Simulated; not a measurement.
Is this Ti4C stable against decomposition?

Method: DFT PBE, scalar-relativistic, plane waves, PAW. All cells share a 420 eV cutoff and Γ-centred k meshes spaced at most about 0.3 Å⁻¹ (about 0.25 or finer for metals, 2π included). No spin polarisation.

The zero of energy is the elements' standard structures at the same level; no fitted shifts are applied.

All energies are static (0 K, no zero-point motion). The reference form of C is held partly by dispersion forces, which this level lacks.

The competitors are the elements and 4 reference phases of this chemical system (from databases or known types: Ti2C, Ti3C2, Ti8C5, TiC), relaxed at the same level; other known phases may be missing.

The candidate was reached from: random cell.

```
Ti C
1.0
     4.93931    0.00000    0.00000
    -2.46965    4.27757    0.00000
     0.00000    0.00000    3.91906
Ti C
4 1
Cartesian
  2.4697 0.0000 1.9595
  -1.2348 2.1388 1.9595
  1.2348 2.1388 1.9595
  0.0000 0.0000 0.0000
  0.0000 0.0000 1.9595
```

The lowest competing mixture at this composition:

```tsv
phase	space group	source	share of atoms	ΔE_f (eV/atom)
Ti	-	element	0.4000	-0.0055
Ti2C	Fd-3m (No. 227)	Materials Project	0.6000	-0.664
```

The lowest database cell of Ti (-0.0055) lies slightly below the reference, hence the non-zero entry.

Task: What are the hull's energy here, the candidate's formation energy and its margin?

Result: The hull lies at -0.401 eV/atom, the weighted sum of the last column. The candidate has 0.455 eV/atom, which is 0.86 eV/atom above it. The candidate matches no cell in the subsets of the Crystallography Open Database and the Materials Project at hand. The margin is far too high for a likely synthesis.
